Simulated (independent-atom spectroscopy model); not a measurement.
**Microprobe k-ratios of Sr₂MgMoO₆**

Material: Sr₂MgMoO₆, density 5.289 g/cm³ (from a cell in the Crystallography Open Database). Simulated microprobe data: single-scattering Monte Carlo (8000 tracks, Dirac elastic cross sections, Joy-Luo stopping), k-ratios against notional pure-element standards, absorption on the way out, no fluorescence or Coster-Kronig feeding. H to Be give no line. Absorption of lines under 1 keV comes from tables that are poor there, so their k-ratios are uncertain by tens of per cent; lines near an edge of the matrix are ill-defined too.

Beam 25 keV at normal incidence, take-off angle 40°.

| line | mass share (%) | k-ratio | k / mass fraction | escaping fraction | mean depth (nm) |
| --- | --- | --- | --- | --- | --- |
| Sr Lα | 44.8 | 0.366 | 0.82 | 0.54 | 800 |
| Mg Kα | 6.2 | 0.0306 | 0.49 | 0.31 | 820 |
| Mo Lα | 24.5 | 0.137 | 0.56 | 0.41 | 790 |
| O Kα | 24.5 | 0.0401 | 0.16 | 0.06 | 860 |

Run: 1.0 s of CPU time on 1 thread of Intel(R) Xeon(R) Processor @ 2.60GHz (shared host), peak memory 0.87 GiB. The time includes the standards where they had not yet been cached.
